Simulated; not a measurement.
NbN (rock salt)

```xyz
2
Lattice="0.0000 2.2056 2.2056 2.2056 0.0000 2.2056 2.2056 2.2056 0.0000" Properties=species:S:1:pos:R:3 pbc="T T T"
N      0.0000     0.0000     0.0000
Nb     2.2056     2.2056     2.2056
```

Calculation: r2SCAN (plane waves to 500 eV, PAW, scalar-relativistic). DFPT wavenumbers on a 18×18×18 k mesh, in cm⁻¹ and rounded to 5; i marks imaginary ones, q is in fractions of the reciprocal vectors of the cell shown, and the three acoustic modes at Γ are left out. NbN is run without spin polarisation. NbN was relaxed with its symmetry unable to fall. This is a high-temperature form of NbN.

Question: Is the structure dynamically stable at Γ, L = (0.5, 0.0, 0.0), X = (0.5, 0.5, 0.0)?

Answer: Unstable at this level: the lowest mode is 345i cm⁻¹ at X = (0.5, 0.5, 0.0).

Question: List the wavenumbers at Γ, L = (0.5, 0.0, 0.0), X = (0.5, 0.5, 0.0), with degeneracies.

Answer: 
```csv
q,wavenumbers (cm⁻¹)
Γ,385 (×3)
"L = (0.5, 0.0, 0.0)","115 (×2), 160, 485, 545 (×2)"
"X = (0.5, 0.5, 0.0)","345i, 110i (×2), 445 (×2), 450"
```
